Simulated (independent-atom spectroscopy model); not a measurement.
# Microprobe k-ratios of CsVTeO₆

Material: CsVTeO₆, density 5.133 g/cm³ (from a DFT-relaxed cell). k-ratios are calculated against notional pure-element standards by Monte Carlo with 8000 tracks; absorption is included, secondary fluorescence is not, and H to Be give no line. Absorption of lines under 1 keV comes from tables that are poor there, so their k-ratios are uncertain by tens of per cent; lines near an edge of the matrix are ill-defined too.

Beam 15 keV at normal incidence, take-off angle 52.5°.

| line | mass share (%) | k-ratio | k / mass fraction | escaping fraction | mean depth (nm) |
| --- | --- | --- | --- | --- | --- |
| Cs Lα | 32.6 | 0.290 | 0.89 | 0.96 | 290 |
| V Kα | 12.5 | 0.122 | 0.98 | 0.93 | 290 |
| Te Lα | 31.3 | 0.273 | 0.87 | 0.94 | 300 |
| O Kα | 23.6 | 0.0995 | 0.42 | 0.24 | 380 |

Run: 0.75 s of CPU time on 1 thread of Intel(R) Xeon(R) Processor @ 2.60GHz (shared host), peak memory 0.87 GiB. The time includes the standards where they had not yet been cached.
